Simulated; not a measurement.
**MgCo4Ge6, first-principles data**

MgCo₄Ge₆:
```cif
data_Co8Ge12Mg2
_chemical_formula_sum 'Mg2 Co8 Ge12'
_space_group_name_H-M_alt 'I-42m'
_space_group_IT_number 121
_space_group_name_Hall 'I -4 2'
_cell_length_a 6.10306
_cell_length_b 6.10306
_cell_length_c 8.59858
_cell_angle_alpha 90.000
_cell_angle_beta 90.000
_cell_angle_gamma 90.000
loop_
_atom_site_label
_atom_site_type_symbol
_atom_site_symmetry_multiplicity
_atom_site_Wyckoff_symbol
_atom_site_fract_x
_atom_site_fract_y
_atom_site_fract_z
_atom_site_occupancy
Mg1 Mg 2 a 0.00000 0.00000 0.00000 1
Co1 Co 8 i 0.31909 0.31909 0.07865 1
Ge1 Ge 8 i 0.16580 0.16580 0.29435 1
Ge2 Ge 4 c 0.00000 0.50000 0.00000 1
```
(The calculation used a cell of 11 atoms; values per cell refer to that cell.)

Space group I-42m (No. 121); conventional cell a = b = 6.103 Å, c = 8.599 Å, α = β = γ = 90.00°.

Method: plane-wave PAW r²SCAN. The cell and atoms are relaxed at this level. Other levels are named where they apply.

Cell and energy:

- Volume per atom: 14.56 Å³
- Density: 7.22 g/cm³
- Formation energy from the elements (no fitted shifts): -0.12 eV/atom

Electronic structure:

- Electronic character: metallic (no gap)
- Density of states at the Fermi level: 0.25 states/eV per atom (mean over ±0.08 eV)

The first step of the workflow began from a Materials Project structure, measured or hypothetical; the Crystallography Open Database copy checked does not list it. Whether it is the stable phase at ambient conditions was not checked. Symmetry was held in the r²SCAN relaxation; its stability against distortions is not shown here. The run is not spin-polarised. The references are the lowest solids computed at this level, not always the standard phases. Spin–orbit coupling is left out wherever it is not named.

Potentials: the later of the program's two PAW sets.
